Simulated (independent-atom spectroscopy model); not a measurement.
Simulated microprobe data: single-scattering Monte Carlo (8000 tracks, Dirac elastic cross sections, Joy-Luo stopping), k-ratios against notional pure-element standards, absorption on the way out, no fluorescence or Coster-Kronig feeding. H to Be give no line.

Question: At 15 keV and take-off angle 40° a compound of density 7.494 g/cm³ gives the k-ratios Sr Lα 0.0898, Ni Kα 0.509, As Lα 0.211. It holds only these elements. What is its simplest formula?

Answer: The composition follows by iterating the matrix correction: SrNi₅As₃, with mass fractions Sr 14.5 %, Ni 48.4 %, As 37.1 %. The matrix corrections, mass fraction over k-ratio, are Sr 1.61, Ni 0.95, As 1.76; the escaping fractions of the generated X-rays are Sr 0.53, Ni 0.99, As 0.44.

Run: 0.69 s of CPU time on 1 thread of Intel(R) Xeon(R) Processor @ 2.60GHz (shared host), peak memory 0.87 GiB. The time includes the standards where they had not yet been cached.
